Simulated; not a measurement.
LaTeCl:
Space group P4/nmm, origin choice 1 (No. 129); a = 4.562 Å, b = 4.562 Å, c = 8.314 Å, α = 90.00°, β = 90.00°, γ = 90.00°

```json
[
 {"atom": "La", "site": "2c", "symmetry": "4mm", "x": "0.5000", "y": "0.0000", "z": "0.2413"},
 {"atom": "Te", "site": "2c", "symmetry": "4mm", "x": "0.0000", "y": "0.5000", "z": "0.3612"},
 {"atom": "Cl", "site": "2a", "symmetry": "-4m2", "x": "0.0000", "y": "0.0000", "z": "0.0000"}
]
```

Relaxed at zero pressure with r²SCAN (plane waves, PAW).

Q: The volume is lowered by 6 % and shape and atoms relax at that volume. What pressure results, and how do the axes share the change?

A: 4.2 GPa; a -2.1 %, b -2.1 %, c -1.9 %; the energy rises by 21 meV/atom.

Q: The gap sampled on the k-mesh is 0.98 eV before. And after?

A: 0.78 eV.

Q: Give the new structure.

A: 
Space group P4/nmm, origin choice 1 (No. 129); a = b = 4.4656 Å, c = 8.1551 Å, α = β = γ = 90.00°

```tsv
atom	site	symmetry	x	y	z
La	2c	4mm	0.5000	0.0000	0.2413
Te	2c	4mm	0.0000	0.5000	0.3613
Cl	2a	-4m2	0.0000	0.0000	0.0000
```

The phase is kept; no other phase was compared at this pressure.

The first step of the workflow began from a Materials Project structure, measured or hypothetical; the Crystallography Open Database copy checked does not list it. Its standing as an ambient phase is unchecked. The cell was relaxed with r²SCAN under the symmetry of its start; whether a distortion lowers the energy is not shown. Spin–orbit coupling is left out wherever it is not named.

Potentials: the later of the program's two PAW sets.
